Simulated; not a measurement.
Cu$_{3}$Au:
Space group Pm-3m (No. 221); a = b = c = 3.734 Å, α = β = γ = 90.00°

```
atom  site  symmetry       x       y       z
----  ----  --------  ------  ------  ------
Cu      3c    4/mm.m  0.0000  0.5000  0.5000
Au      1a      m-3m  0.0000  0.0000  0.0000
```

This is the r²SCAN-relaxed structure.

Question: All from r²SCAN in a plane-wave PAW code, unless another level is named. Estimate the formation energy from the elements (no fitted shifts).

Answer: -0.042 eV/atom.

Question: And the density of states at the Fermi level?

Answer: 0.26 states/eV per atom (mean over ±0.08 eV).

Question: Predict the gap with spin–orbit coupling.

Answer: none (metallic).

Symmetry was held in the r²SCAN relaxation; of distortions, only those at the zone centre were tested. The run is not spin-polarised. The references are the lowest solids computed at this level, not always the standard phases. Spin–orbit coupling is left out wherever it is not named.

Potentials: the later of the program's two PAW sets.
